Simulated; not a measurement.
A geometry of ScF3 away from equilibrium: step 7 of the relaxation of a relaxed ScF3 cell with one F and one Sc atom exchanged in a cell of 4 atoms. Calculation: PBEsol (plane waves to 420 eV, PAW, scalar-relativistic). Γ-centred k-mesh 6×6×6 on the run's cell (coarser than for final values), Fermi–Dirac smearing 0.05 eV.

```xyz
4
Lattice="4.4364 0.0000 0.0000 0.0000 3.5912 0.0000 0.0000 0.0000 4.4364" Properties=species:S:1:pos:R:3:forces:R:3 pbc="T T T" free_energy=-4513.527 pressure_GPa=2.9
F      0.0000     0.0000     0.0000    0.0000    0.0000    0.0000
F      2.2182     0.0000     0.0000    0.0000    0.0000    0.0000
Sc     0.0000     1.7956     0.0000    0.0000    0.0000    0.0000
F      0.0000     0.0000     2.2182    0.0000    0.0000    0.0000
```

Positions in Å, forces in eV/Å, free energy of the cell in eV (comparable only within this code, potentials and settings). Largest force: all forces are below 0.005 eV/Å; the geometry lies 0.01 eV/atom above the end of its relaxation.

No spin polarisation in the result.

The run could not lose the symmetry of its start.

All atoms sit on sites fixed by symmetry, so only the cell could relax.

The runs began from a structure in Materials Project; this end point is another cell, not compared with measured phases.
